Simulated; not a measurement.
Bi$_{2}$SO$_{2}$:
```
CELL_PARAMETERS angstrom
      3.94070     0.00000     0.00000
     -1.97035     3.41275     0.00000
      0.00000     0.00000     6.76172
ATOMIC_POSITIONS crystal
  Bi 0.66667 0.33333 0.77695
  Bi 0.33333 0.66667 0.22305
  S  0.00000 0.00000 0.50000
  O  0.66667 0.33333 0.12193
  O  0.33333 0.66667 0.87807
```

Tensor components refer to the Cartesian frame of this cell.

Task: Give the high-frequency dielectric tensor and the Born effective charge tensors of the independent atoms from DFPT, the unnamed program at the PBEsol level (PAW).

Result: 
ε∞:
```
10.8  0.00  0.00
0.00  10.8  0.00
0.00  0.00  10.8
```
Z* of atom 1 (Bi), rows: field, columns: displacement, in e:
```
5.12  0.00  0.00
0.00  5.12  0.00
0.00  0.00  5.95
```
Z* of atom 3 (S), rows: field, columns: displacement, in e:
```
-3.21   0.00   0.00
 0.00  -3.21   0.00
 0.00   0.00  -3.41
```
Z* of atom 4 (O), rows: field, columns: displacement, in e:
```
-3.51   0.00   0.00
 0.00  -3.51   0.00
 0.00   0.00  -4.25
```

Space group P-3m1. The start of the workflow was typed in or built on a structure type; neither database checked (COD, Materials Project) lists it. Whether it is the stable phase at ambient conditions was not checked. The cell was relaxed with PBEsol under the symmetry of its start; whether a distortion lowers the energy is not shown. The volume moved by 33 % from the start of the relaxation. Scalar-relativistic: spin–orbit coupling is off unless named, which matters more the heavier the elements.

Potentials: the earlier of the program's two PAW sets. The files were generated under PBE; for other functionals the program regenerates the frozen cores, and for LDA and PBEsol the local potential too.
